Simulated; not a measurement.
SiMo2C:
```cif
data_C2Mo4Si2
_chemical_formula_sum 'Si2 Mo4 C2'
_space_group_name_H-M_alt 'P 1'
_space_group_IT_number 1
_cell_length_a 3.07073
_cell_length_b 3.07073
_cell_length_c 12.33595
_cell_angle_alpha 90.000
_cell_angle_beta 90.000
_cell_angle_gamma 120.000
loop_
_space_group_symop_operation_xyz
  'x, y, z'
loop_
_atom_site_label
_atom_site_type_symbol
_atom_site_fract_x
_atom_site_fract_y
_atom_site_fract_z
_atom_site_occupancy
Si1 Si 0.66667 0.33333 0.25000 1
Si2 Si 0.33333 0.66667 0.75000 1
Mo1 Mo 0.66667 0.33333 0.90689 1
Mo2 Mo 0.33333 0.66667 0.09311 1
Mo3 Mo 0.33333 0.66667 0.40689 1
Mo4 Mo 0.66667 0.33333 0.59311 1
C1 C 0.00000 0.00000 0.00000 1
C2 C 0.00000 0.00000 0.50000 1
```

Relaxed with PBEsol.

Task: Which orbitals make up the states near the Fermi level in plane-wave PAW PBEsol?

Result: Within 0.5 eV of the Fermi level: Mo 4d 77 %, Si 3p 10 %, C 2p 6 %. Projections are on Löwdin-orthogonalised atomic valence shells; empty p or d shells of many metals are not among them.

Task: Tabulate the density of states.

Result: States/eV per cell of 8 atoms, in 0.25 eV bins, energy from the Fermi level.

```csv
E (eV),total,Mo 4d,C 2p,Si 3p
-7.85,1.59,0.49,0.13,0.14
-7.60,1.80,0.62,0.16,0.12
-7.35,1.55,0.60,0.24,0.10
-7.10,2.89,1.19,0.94,0.19
-6.85,4.18,1.72,1.45,0.28
-6.60,4.89,2.01,1.85,0.26
-6.35,2.51,1.04,0.96,0.13
-6.10,2.07,0.98,0.81,0.08
-5.85,4.92,2.22,1.99,0.22
-5.60,7.20,3.29,2.88,0.51
-5.35,13.80,6.61,6.02,0.64
-5.10,4.86,2.21,2.10,0.31
-4.85,1.86,0.86,0.33,0.50
-4.60,3.17,1.73,0.30,0.87
-4.35,5.94,3.92,0.35,1.30
-4.10,6.10,4.05,0.24,1.50
-3.85,3.94,2.37,0.20,1.13
-3.60,5.11,2.69,0.32,1.69
-3.35,9.57,4.76,0.67,3.30
-3.10,5.26,3.27,0.31,1.32
-2.85,2.50,2.03,0.06,0.30
-2.60,2.28,1.90,0.05,0.24
-2.35,2.16,1.77,0.05,0.26
-2.10,2.28,1.79,0.07,0.34
-1.85,4.38,3.65,0.12,0.48
-1.60,3.53,2.93,0.12,0.38
-1.35,2.18,1.75,0.09,0.27
-1.10,3.14,2.49,0.13,0.39
-0.85,4.16,3.27,0.21,0.44
-0.60,4.07,3.16,0.22,0.46
-0.35,4.04,3.03,0.25,0.49
-0.10,4.52,3.41,0.29,0.54
0.15,5.08,3.88,0.33,0.54
0.40,6.32,5.12,0.33,0.49
0.65,7.92,6.70,0.44,0.40
0.90,6.52,5.42,0.40,0.39
1.15,4.82,3.82,0.32,0.41
1.40,5.31,3.99,0.53,0.47
1.65,4.66,3.21,0.54,0.62
1.90,3.75,2.51,0.34,0.61
2.15,3.70,2.33,0.31,0.71
2.40,4.40,2.67,0.49,0.79
2.65,5.78,3.23,0.68,1.10
2.90,4.71,2.31,0.73,0.98
3.15,3.38,1.55,0.63,0.71
3.40,3.21,1.40,0.63,0.64
3.65,5.66,2.47,1.05,1.02
3.90,6.81,2.94,1.24,1.02
4.15,6.84,2.88,1.32,0.96
4.40,4.52,1.82,0.82,0.69
4.65,3.44,1.31,0.57,0.51
```

Space group P6_3/mmc. The start of the workflow was typed in or built on a structure type; neither database checked (COD, Materials Project) lists it. Its standing as an ambient phase is unchecked. Symmetry was held in the PBEsol relaxation; its stability against distortions is not shown here. The run is not spin-polarised. Scalar-relativistic: spin–orbit coupling is off unless named, which matters more the heavier the elements.

Potentials: the earlier of the program's two PAW sets. The files were generated under PBE; for other functionals the program regenerates the frozen cores, and for LDA and PBEsol the local potential too.
